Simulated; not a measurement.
Ta₂CF₂:
```xyz
5
Lattice="2.9706 0.0000 0.0000 -1.4853 2.5726 0.0000 0.0000 0.0000 37.0000" Properties=species:S:1:pos:R:3 pbc="T T F"
F      0.0000     0.0000    15.7244
Ta     1.4853     0.8575    17.1455
C      0.0000     0.0000    18.5000
Ta     0.0000     1.7151    19.8545
F      0.0000     0.0000    21.2756
```
Free-standing layer in the xy plane with vacuum along z and no interaction between images.

Relaxed with r²SCAN+D4. Special points in fractions of this cell's reciprocal vectors: Γ (0.000, 0.000, 0.000); M (0.500, 0.000, 0.000); K (0.333, 0.333, 0.000).

**Question.** List the band energies nearest the Fermi level at these points for DFT-r²SCAN+D4 with PAW potentials.

**Answer.** In eV from the Fermi level; about four levels below and three above (degenerate sets whole), none deeper than 8.9 eV; points with the same levels are listed once.

```json
[
 {"k": "Γ", "below": "-3.99 -3.99 -2.61 -0.35 -0.35", "above": "1.35 1.62 1.62"},
 {"k": "M", "below": "-7.03 -5.66 -4.00 -3.65", "above": "0.18 2.46 2.86"},
 {"k": "K", "below": "-6.17 -6.17 -5.21 -1.16 -1.16", "above": "2.09 2.25 2.25"}
]
```

Space group P-3m1 (M2XT2 MXene (hcp sites)-type). The layer was typed in or built on a layer type; whether it exists free-standing was not checked. Symmetry was held in the r²SCAN+D4 relaxation; whether a distortion lowers the energy is not shown. The run is not spin-polarised. Scalar-relativistic: spin–orbit coupling is off unless named, which matters more the heavier the elements.

Potentials: the later of the program's two PAW sets.
